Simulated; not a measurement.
LaScO$_{3}$ in space group Pnma (No. 62; La on 4c, O on 8d, Sc on 4b, O on 4c) at seven volumes, the unnamed program at the PBE level (PAW), shape and atoms relaxed at each. One row is withheld.

```tsv
V (Å³/atom)	P (GPa)	gap on the k-mesh (eV)
12.320	17.63	4.05
12.726	10.80	4.02
13.132	4.97	3.97
13.538	0.00	3.92
13.944	-4.22	3.86
14.350	-7.81	3.81
14.756	?	?
```

Fit the shown pressures and predict the withheld one.

Third-order Birch–Murnaghan: P = (3/2)B₀(x^(7/2) − x^(5/2))[1 + (3/4)(B′ − 4)(x − 1)] with x = (V₀/V)^(2/3). Least squares on the six rows gives V₀ = 13.539 Å³/atom, B₀ = 152.3 GPa, B′ = 4.33. At V = 14.756, x = 0.9442 and P = -10.89 GPa. The run itself gave -10.83 GPa.

Do the same for the gap.

A parabola in y = ln(V/V₀) gives E_g = 3.92 + (-1.7)y + (-4)y² eV; at y = 0.0861 that is 3.74 eV. The run gave 3.75 eV.

Symmetry was held in the PBE relaxation. The run is not spin-polarised. Spin–orbit coupling is left out wherever it is not named.

Potentials: the later of the program's two PAW sets.
